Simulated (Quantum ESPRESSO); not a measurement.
# CaTiO3: field gradients at the nuclei

```xyz
5
Lattice="3.8895 0.0000 0.0000 0.0000 3.8895 0.0000 0.0000 0.0000 3.8895" Properties=species:S:1:pos:R:3 pbc="T T T"
Ca     1.9447     1.9447     1.9447
Ti     0.0000     0.0000     0.0000
O      0.0000     1.9447     0.0000
O      1.9447     0.0000     0.0000
O      0.0000     0.0000     1.9447
```
Geometry: a computed entry of the Materials Project; it was not checked against measured cells. It is CaTiO3 in Pm-3m; whether this form has been observed was not checked. Stability against distortions was not tested. The run has no spin polarisation.

Computed: field gradients by the PAW reconstruction of the field gradient on a scalar-relativistic PBE ground state (a modified build of Quantum ESPRESSO, JTH datasets), 22.5 Ha, k-mesh 6×6×6 through Γ.

```json
[
 {"site": "Ca (atom 1)", "site symmetry": "m-3m", "Vzz (a.u.)": "0", "η_Q": "–", "∣C_Q∣ (MHz)": "0 (⁴³Ca)"},
 {"site": "Ti (atom 2)", "site symmetry": "m-3m", "Vzz (a.u.)": "0", "η_Q": "–", "∣C_Q∣ (MHz)": "0 (⁴⁷Ti)"},
 {"site": "O (atoms 3, 4, 5)", "site symmetry": "4/mmm", "Vzz (a.u.)": "0.036", "η_Q": "0.00", "∣C_Q∣ (MHz)": "0.21 (¹⁷O)"}
]
```

Quadrupole moments taken as inputs (sizes, barn, from the tables of PySCF and pymatgen): ⁴³Ca 0.0408, ⁴⁷Ti 0.302, ¹⁷O 0.0256.

Principal values are ordered |Vxx| ≤ |Vyy| ≤ |Vzz|, η = (Vxx − Vyy)/Vzz, and C_Q = eQVzz/h is given by its size. Cores are frozen. Against all-electron runs on small test molecules, this scheme's |Vzz| missed by −2 to +6 % on O.
